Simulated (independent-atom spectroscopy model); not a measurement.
## X-ray reflectivity of LiF / Al₂O₃ / Si

Calculated: specular X-ray reflectivity by Parratt recursion with Névot-Croce roughness and Henke factors; no beam divergence or background; θ is the grazing angle of incidence, not 2θ. Photon energy 17479.3 eV; layers from the top.

```
layer  density (g/cm³)  thickness (nm)  roughness of its top (nm)
  LiF             2.27            1.85                       0.62
Al₂O₃             3.69            32.9                       0.39
   Si             2.33       substrate                       0.36
```

```
θ (°)  log₁₀ R
 0.06     0.00
 0.07     0.00
 0.08     0.00
 0.09     0.00
  0.1     0.00
 0.11     0.00
 0.12    -0.02
 0.13    -0.14
 0.14    -1.47
 0.15    -0.84
 0.16    -1.01
 0.17    -1.76
 0.18    -1.89
 0.19    -1.53
  0.2    -1.61
 0.21    -2.06
 0.22    -2.76
 0.23    -2.32
 0.24    -2.09
 0.25    -2.19
 0.26    -2.61
 0.27    -3.37
 0.28    -2.95
 0.29    -2.63
  0.3    -2.63
 0.31    -2.93
 0.32    -3.66
 0.33    -3.83
 0.34    -3.22
 0.35    -3.06
 0.36    -3.20
 0.37    -3.67
 0.38    -5.13
 0.39    -4.03
  0.4    -3.58
 0.41    -3.54
 0.42    -3.76
 0.43    -4.40
 0.44    -5.50
 0.45    -4.30
```

The reflectivity stays below one half from 0.14° on. Away from its ends the grid shows 7 minima deeper than 0.02 in log₁₀ R, and log₁₀ R is -4.3 at 0.45°.
